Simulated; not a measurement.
Consider the following.

Relaxed hypothetical SnO₂ (space group P4_2/nmc):

```
CELL_PARAMETERS angstrom
      3.59271     0.00000     0.00000
      0.00000     3.59271     0.00000
      0.00000     0.00000     5.53234
ATOMIC_POSITIONS crystal
  Sn 0.00000 0.00000 0.00000
  Sn 0.50000 0.50000 0.50000
  O  0.00000 0.50000 0.17682
  O  0.00000 0.50000 0.67682
  O  0.50000 0.00000 0.32318
  O  0.50000 0.00000 0.82318
```

A phonon eigenvector at Γ is frozen into this cell: atom i moves by Q times the vector below, so Q is the largest atomic displacement, in Å. The cell is held. It is one choice among 2 degenerate patterns.

| atom | x | y | z |
|---|---|---|---|
| Sn1 | 0.000 | 0.042 | 0.000 |
| Sn2 | 0.000 | -0.042 | 0.000 |
| O3 | 0.000 | -0.028 | 0.000 |
| O4 | 0.000 | 1.000 | 0.000 |
| O5 | 0.000 | 0.028 | 0.000 |
| O6 | 0.000 | -1.000 | 0.000 |

Method: PBE (plane waves to 420 eV, PAW, scalar-relativistic). k mesh 9×9×6 (Γ-centred), Fermi-Dirac smearing 0.05 eV. E stands for the smeared free energy. SnO2 was placed on the given prototype; in this space group it isn't among the measured cells at hand, so it is a hypothetical phase, unless it forms under other conditions; the measured ambient cells at hand have space group No. 136. SnO2 was relaxed with its symmetry unable to fall. The zero of ΔE is the undisplaced structure.

The scan covers Q from -0.100 to 0.100 Å in 13 points.

### Question
Is the energy the same for equal positive and negative displacements?

### Answer
Even: the same for both signs.

### Question
Which space group does the distorted structure have?

### Answer
P2_1/m (No. 11), lowered from P4_2/nmc.

### Question
What is the energy change at Q = 0.100 Å?

### Answer
68.9 meV/cell.

### Question
What harmonic wavenumber does the curvature at Q = 0 give?

### Answer
338 cm⁻¹.

(For displaced atoms, the force is minus the slope of the energy, and its curvature is a force constant, which sets phonon frequencies.)
